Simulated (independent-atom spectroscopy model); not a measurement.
Calculated: angle-resolved photoelectron peak ratio of a uniform film on a substrate, with effective attenuation lengths from TPP-2M inelastic mean free paths (nominal band gaps) corrected for elastic scattering by the single-scattering albedo, Dirac-Hartree-Slater cross sections, magic-angle geometry in the dipole approximation. Angles are from the surface normal. Film Fe (7.16 g/cm³) on Si (2.33 g/cm³), photon energy 9251.7 eV, peaks Fe 1s (film) and Si 1s (substrate).

Attenuation lengths: 2.63 nm for the film peak in the film, 7.95 nm for the substrate peak in the film and 12.1 nm in the substrate.

Problem. The model is R = R∞·[1 − exp(−d/(L_f cos θ))]/exp(−d/(L_s cos θ)), with L_f and L_s the lengths of the film and substrate peaks in the film, and R∞ = 3.194 the ratio of the two bulk signals. How thick is the film?

```tsv
emission angle (°)	film/substrate ratio
0	2.88
10	2.92
20	3.04
30	3.28
40	3.67
45	3.95
50	4.32
55	4.81
```

Solution. d = 2.7 nm. At normal emission 1 − exp(−d/L_f) = 0.641 and exp(−d/L_s) = 0.712, which gives R ≈ 2.88.
